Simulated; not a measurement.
In plane-wave PAW r²SCAN, GaNi3 in the Cu3Au type structure (Pm-3m) relaxes to a = 3.540 Å. Ga has 12 nearest neighbours from 2.50 Å (cuboctahedral); Ni has 12 nearest neighbours from 2.50 Å (cuboctahedral). Its formation energy from the elements is -0.28 eV/atom, with no fitted shifts.

Electronic character: metallic (no gap). The magnetic state found is ferromagnetic. The net moment is 0.24 μB per atom.

The workflow started from a Materials Project entry (that database holds measured and hypothetical structures alike); the Crystallography Open Database copy checked does not list it. Its standing as an ambient phase is unchecked. The r²SCAN relaxation kept the symmetry of its start; whether a distortion lowers the energy is not shown. Magnetic state: ferromagnetic, the only order run, not a proven ground state. Other orbital occupations within this spin state were not tried. For itinerant 3d metals, meta-GGAs of the SCAN family and hybrids are commonly reported to give too large moments. The references are the lowest solids computed at this level, not always the standard phases. Scalar-relativistic: spin–orbit coupling is off unless named, which matters more the heavier the elements.

Potentials: the earlier of the program's two PAW sets. The files were generated under PBE; for other functionals the program regenerates the frozen cores, and for LDA and PBEsol the local potential too.
